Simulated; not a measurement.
## Pressure against volume in ErH₃

The cell was found from a structure generator's guess, not taken from experiment.

All numbers below come from DFT PBE, scalar-relativistic, plane waves, PAW, and for the lanthanide a 4f-in-core norm-conserving potential. Plane waves to 770 eV, a 6×6×8 mesh through Γ for the 8-atom cell and 0.02 eV Gaussian smearing; no spin polarisation.

```
Er H
1.0
     5.51820    0.00000    0.00000
    -2.75910    4.77890    0.00000
     0.00000    0.00000    3.46214
Er H
2 6
Direct
  0.33333 0.66667 0.25000
  0.66667 0.33333 0.75000
  0.41703 0.32560 0.25000
  0.09143 0.41703 0.75000
  0.32560 0.90857 0.75000
  0.67440 0.09143 0.25000
  0.90857 0.58297 0.25000
  0.58297 0.67440 0.75000
```

The cell was set to several volumes, with shape and atoms relaxed at each where symmetry leaves them free. Pressure is positive in compression, and energies count from the lowest row.

```csv
row,V (Å³/atom),P (GPa),ΔE (meV/atom),gap on mesh (eV)
1,10.043,6.23,25.6,2.90
2,10.385,?,?,?
3,10.728,2.93,6.1,3.04
4,11.070,1.40,1.5,3.08
5,11.412,0.00,0.0,3.11
6,11.755,-1.31,1.4,3.11
7,12.097,-2.49,5.5,3.10
8,12.554,-3.89,14.6,3.07
```

Problem. Find B = −V·ΔP/ΔV from rows 4 and 6 and from rows 1 and 3, and from the two its slope B′ and its value B0 at zero pressure.

Solution. Rows 4 and 6 give −(11.070 + 11.755)/2 × (-1.31 − (1.40))/(11.755 − 11.070) = 45.2 GPa at a mean pressure of 0.04 GPa. Rows 1 and 3 give −(10.043 + 10.728)/2 × (2.93 − (6.23))/(10.728 − 10.043) = 50.0 GPa at a mean pressure of 4.58 GPa. So B′ = (50.0 − 45.2)/(4.58 − (0.04)) = 1.06 and B0 = 45.2 − 1.06 × (0.04) = 45.2 GPa. A third-order Birch–Murnaghan fit to all the energies gives B0 = 44.9 GPa and B′ = 1.7.

Problem. Estimate the pressure and energy of row 2.

Solution. From row 5, V0 = 11.412 × (1 + (0.00)/45.2) = 11.412 Å³/atom. Murnaghan's form P = (B0/B′)·[(V0/V)^B′ − 1] gives (45.2/1.06) × [(11.412/10.385)^1.06 − 1] = 4.48 GPa; the computed pressure is 4.55 GPa, so the estimate is off by -0.07 GPa. The work of compression from row 3, with the mean of the two pressures, gives ΔE = 6.1 + (4.48 + 2.93)/2 × (10.728 − 10.385)/160.2 × 1000 = 14.0 meV/atom (1 eV/Å³ = 160.2 GPa); the computed value is 14.1 meV/atom.

Problem. Fit the gap against pressure through the other rows and estimate it at the computed pressure of row 2.

Solution. Over the 7 rows the mean pressure is 0.4100 GPa and the mean gap is 3.059 eV. The sums of products of deviations are S_xx = 71.23 and S_xy = -1.227, so the slope is -1.227/71.23 = -0.01723 (r = -0.80, rms misfit 0.04 eV). At 4.55 GPa the line gives 3.059 + (-0.01723) × (4.55 − 0.4100) = 2.99 eV. The computed value is 2.98 eV, so the line is off by +0.01 eV, less than the largest miss among the fitted rows (0.06 eV). The rows follow a line poorly: the gap bends, or the lowest transition changes along the series.

Kohn–Sham gaps at this level usually fall short of measured ones. All volumes keep the k mesh of the relaxed cell. A later test with randomly moved atoms came back to the same energy, though modes that don't fit the test's cell weren't probed.

The lanthanide is trivalent by construction, without f bands, f moments or other valences.

Wall-clock times with 8 atoms in the input, where recorded: PBE cell relaxation (2 runs), 14 to 45 s each; PBE fixed-volume relaxation (7 runs), 42 to 58 s each. They ran on one thread of Arm Neoverse V1. Launch command: `dft run input.yaml --threads 1 --pin off --max-ram 2816MiB --backend cpu --events-out ev --progress --plain --runs-dir out`. Each time covers all that its run computed. The hosts were shared with other jobs. The program was a development build.
